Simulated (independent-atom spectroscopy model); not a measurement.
## X-ray reflectivity of CoSi₂ / MgO / ZrO₂ / ZnSe / Al₂O₃

Calculated: specular X-ray reflectivity by Parratt recursion with Névot-Croce roughness and Henke factors; no beam divergence or background; θ is the grazing angle of incidence, not 2θ. Photon energy 8047.8 eV; layers from the top.

```
layer  density (g/cm³)  thickness (nm)  roughness of its top (nm)
CoSi₂             4.48            34.5                       0.91
  MgO              3.1            23.3                       0.61
 ZrO₂             5.54            3.44                       0.59
 ZnSe             4.85            16.3                       0.72
Al₂O₃             3.95       substrate                       0.88
```

```
θ (°)  log₁₀ R
 0.06    -0.01
 0.07    -0.02
 0.08    -0.02
 0.09    -0.02
  0.1    -0.03
 0.11    -0.03
 0.12    -0.03
 0.13    -0.03
 0.14    -0.04
 0.15    -0.04
 0.16    -0.05
 0.17    -0.05
 0.18    -0.05
 0.19    -0.06
  0.2    -0.07
 0.21    -0.07
 0.22    -0.08
 0.23    -0.09
 0.24    -0.10
 0.25    -0.11
 0.26    -0.13
 0.27    -0.16
 0.28    -0.19
 0.29    -0.26
  0.3    -0.42
 0.31    -0.68
 0.32    -0.72
 0.33    -0.90
 0.34    -1.14
 0.35    -1.02
 0.36    -0.95
 0.37    -1.05
 0.38    -1.37
 0.39    -1.97
  0.4    -1.80
 0.41    -1.40
 0.42    -1.30
 0.43    -1.43
 0.44    -1.78
 0.45    -2.14
```

The reflectivity stays below one half from 0.3° on. Away from its ends the grid shows 2 minima deeper than 0.02 in log₁₀ R, and log₁₀ R is -2.1 at 0.45°.
